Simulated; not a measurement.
# BaYAgSe3, a known structure type with other elements, at an estimated volume

```xyz
12
Lattice="4.3067 0.0000 0.0000 2.1533 -7.1450 0.0000 0.0000 0.0000 -10.9040" Properties=species:S:1:pos:R:3 pbc="T T T"
Ba    4.3067   -3.5035   -8.1780
Ba    2.1533   -3.6415   -2.7260
Y     0.0000    0.0000    0.0000
Y     0.0000    0.0000   -5.4520
Ag    2.1533   -0.4526   -8.1780
Ag    4.3067   -6.6924   -2.7260
Se    2.1533   -1.9930  -10.3552
Se    4.3067   -5.1519   -4.9032
Se    4.3067   -5.1519   -0.5488
Se    2.1533   -1.9930   -6.0008
Se    2.1533   -6.0083   -8.1780
Se    4.3067   -1.1366   -2.7260
```

Level: r2SCAN, no spin polarisation; 500 eV; 6×6×3 Γ-centred mesh; fermi-dirac occupations (width 0.1 eV); the program, fixed geometry.

- Forces: The largest is on Se7 (and as large on other atoms): 0.51 eV/Å, components (0.00, 0.50, 0.10). It makes 43° with the line to a nearest neighbour, Ag5 at 2.67 Å, pointing towards it.
- Stress: The pressure is -2.1 GPa (compression positive), so with the atoms held at these fractions the cell would first shrink.
- Electronic structure: The gap is 1.67 eV, indirect (the least direct gap found is 1.96 eV).
- Contacts: Ag–Se at 2.67 Å: least valence density 0.34 e/Å³ and ELF 0.20 there. Y–Se at 2.95 Å: least valence density 0.22 e/Å³ and ELF 0.16 there. Ba–Se at 3.30 Å: least valence density 0.14 e/Å³ and ELF 0.12 there, a closed-shell (ionic or weak) contact. Both are smooth PAW fields, read partly inside the augmentation spheres.

Origin: a known structure type with other elements, at an estimated volume, so it need not be a known compound.

Cost: the run behind this (12 atoms in its input) took 2.1 min on one thread (processor not recorded). The program was a development build.
